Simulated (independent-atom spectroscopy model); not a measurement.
## X-ray reflectivity of Sc / SiC

Calculated: specular X-ray reflectivity by Parratt recursion with Névot-Croce roughness and Henke factors; no beam divergence or background; θ is the grazing angle of incidence, not 2θ. Photon energy 6930.3 eV; layers from the top.

```tsv
layer	density (g/cm³)	thickness (nm)	roughness of its top (nm)
Sc	2.93	3.53	0.91
SiC	3.21	substrate	0.94
```

(θ (°), log₁₀ R): (0.100, -0.02), (0.150, -0.04), (0.200, -0.05), (0.250, -0.08), (0.300, -0.19), (0.350, -1.13), (0.400, -1.61), (0.450, -1.98), (0.500, -2.29), (0.550, -2.55), (0.600, -2.79), (0.650, -2.99), (0.700, -3.16), (0.750, -3.31), (0.800, -3.45), (0.850, -3.57), (0.900, -3.68), (0.950, -3.79), (1.000, -3.89), (1.050, -4.00), (1.100, -4.11), (1.150, -4.22), (1.200, -4.34), (1.250, -4.47), (1.300, -4.60), (1.350, -4.73), (1.400, -4.87), (1.450, -5.02), (1.500, -5.17), (1.550, -5.33), (1.600, -5.49), (1.650, -5.66), (1.700, -5.83), (1.750, -6.01), (1.800, -6.19), (1.850, -6.37), (1.900, -6.55), (1.950, -6.72), (2.000, -6.89), (2.050, -7.05), (2.100, -7.21), (2.150, -7.36), (2.200, -7.50), (2.250, -7.63), (2.300, -7.77), (2.350, -7.90), (2.400, -8.03), (2.450, -8.17), (2.500, -8.31), (2.550, -8.46)

The reflectivity stays below one half from 0.35° on. Away from its ends the grid shows no minima deeper than 0.02 in log₁₀ R, and log₁₀ R is -8.5 at 2.55°.
